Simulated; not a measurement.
Be (bcc (W type)), relaxed with LDA (plane waves, PAW): a = b = c = 2.4614 Å, α = β = γ = 90.00°.

```
Quantity              Result
--------------------  ------
B₀ by P(V) fit (GPa)     133
K_Hill (GPa)             133
G_Hill (GPa)             116
Θ_D (K)                 1280
```

Task: The same phase is relaxed and computed with r²SCAN in the same code. What are the cell and these values now?

Result: a = 2.500 Å, b = 2.500 Å, c = 2.500 Å, α = 90.00°, β = 90.00°, γ = 90.00°.

* **B₀ by P(V) fit (GPa)**: 125
* **K_Hill (GPa)**: 125
* **G_Hill (GPa)**: 115
* **Θ_D (K)**: 1280

Not the usual ambient phase: Be, bcc (W type). All cells were relaxed under the symmetry of their starts (and spin orders); stability against distortions was not tested throughout.

Potentials: the later of the program's two PAW sets.

The program is a plane-wave DFT code.
